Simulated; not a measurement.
Computed with DFT PBE, scalar-relativistic, plane waves, PAW. All cells share a 420 eV cutoff and Γ-centred k meshes spaced at most about 0.3 Å⁻¹ (about 0.25 or finer for metals, 2π included). Spin is collinear.

Temperature and zero-point effects are left out.

Two forms of Eu₂Sb were relaxed alike.

A. (parallel moments up to 7.0 μB, small opposite ones on other atoms)

```
CELL_PARAMETERS angstrom
0.00000 3.81919 3.81919
3.81919 0.00000 3.81919
3.81919 3.81919 0.00000
ATOMIC_POSITIONS crystal
Eu 0.25000 0.25000 0.25000
Eu 0.75000 0.75000 0.75000
Sb 0.00000 0.00000 0.00000
```

B. (parallel moments up to 7.1 μB)

```
CELL_PARAMETERS angstrom
5.39680 0.00000 0.00000
-2.69840 4.67377 0.00000
0.00000 0.00000 3.52654
ATOMIC_POSITIONS crystal
Eu 0.33333 0.66667 0.50000
Eu 0.66667 0.33333 0.50000
Sb 0.00000 0.00000 0.00000
```

Question: Which is lower in energy, and by how much?

Answer: A is lower, by 0.40 eV/atom. A has the anti-fluorite type, space group Fm-3m (No. 225), 37.1 Å³/atom and no gap on its mesh; B has space group P6/mmm (No. 191), 29.7 Å³/atom and no gap. Counting Sb atoms around Eu (those within 1.25 times the shortest such distance or 1.15 times the sum of covalent radii), A has Eu 4 and B has Eu 6. The lower one is the more open, so pressure narrows the difference. Both come from invented guesses. Checks on A: no imaginary mode at Γ (other wave vectors untested).

Spin–orbit coupling, which can matter for Sb, is left out. The 4f shell of Eu is treated without a Hubbard U, which places its levels poorly. The magnetic state reached may not be the lowest. Cells relaxed within their symmetry can be saddle points. Some candidate types were left out of the draw beforehand, so a known form may be missing.
